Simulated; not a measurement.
Relaxed-ion elastic tensor of AlBN2 in space group P3m1 (No. 156; B on 1b, N on 1b, Al on 1c, N on 1c) in GPa (Voigt order), PBEsol (plane waves, PAW); density 3.33 g/cm³, 8.20 Å³ per atom.

```
  434    162    114  -27.3    0.0    0.0
  162    434    114   27.3    0.0    0.0
  114    114    636    0.0    0.0    0.0
-27.3   27.3    0.0    118    0.0    0.0
  0.0    0.0    0.0    0.0    118  -27.3
  0.0    0.0    0.0    0.0  -27.3    136
```

**Question.** Is the crystal mechanically stable?

**Answer.** Yes: the smallest eigenvalue of C is 98.0 GPa.

**Question.** Work out the Voigt, Reuss and Hill averages.

**Answer.** K_V = 253, K_R = 250, K_H = 252; G_V = 149, G_R = 133, G_H = 141 GPa.

**Question.** Give Young's modulus, Poisson's ratio, Pugh's ratio and the universal anisotropy index.

**Answer.** E = 9KG/(3K + G) = 356 GPa; ν = 0.26; K/G = 1.79 (near the Pugh limit of 1.75, no verdict); A_U = 5G_V/G_R + K_V/K_R − 6 = 0.59.

**Question.** Estimate the sound speeds and the Debye temperature.

**Answer.** v_l = √((K + 4G/3)/ρ) = 11500 m/s, v_t = √(G/ρ) = 6500 m/s, mean 7230 m/s; Θ = (h/k)(3n/4πV)^(1/3) v_m = 1070 K.

**Question.** Solve the Christoffel equation for the three sound speeds along x, y, z.

**Answer.** Eigenvalues of C_ijkl n_j n_l equal ρv² (piezoelectric stiffening left out). In km/s, slowest first: x 5.43, 6.84, 11.41; y 5.88, 6.39, 11.44; z 5.94, 5.94, 13.82.

**Question.** How much does each axis shrink under pressure?

**Answer.** Linear compressibilities β_i = Σ_j S_ij (j = 1 to 3): x 1.5, y 1.5, z 1.0 per TPa.

The start of the workflow was typed in or built on a structure type; neither database checked (COD, Materials Project) lists it. Its standing as an ambient phase is unchecked. The cell was relaxed with PBEsol under the symmetry of its start; whether a distortion lowers the energy is not shown.

Potentials: the earlier of the program's two PAW sets. The files were generated under PBE; for other functionals the program regenerates the frozen cores, and for LDA and PBEsol the local potential too.
